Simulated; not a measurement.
With LDA in a plane-wave PAW code, Mg in the dhcp (α-La type) structure (P6_3/mmc) relaxes to a = 3.147 Å, c = 10.113 Å. Mg on 2a has 12 nearest neighbours from 3.11 Å (cuboctahedral); Mg on 2c has 12 nearest neighbours from 3.11 Å (anticuboctahedral).

Electronic character: metallic (no gap).

The workflow started from a Materials Project entry (that database holds measured and hypothetical structures alike). Its sites differ from those of the usual phase in this space group: another stacking or structure type. The cell was relaxed with LDA under the symmetry of its start; its stability against distortions is not shown here. Axis ratios of metals converge slowly with the k-mesh, so a and c are less sure than the volume.

Potentials: the later of the program's two PAW sets.
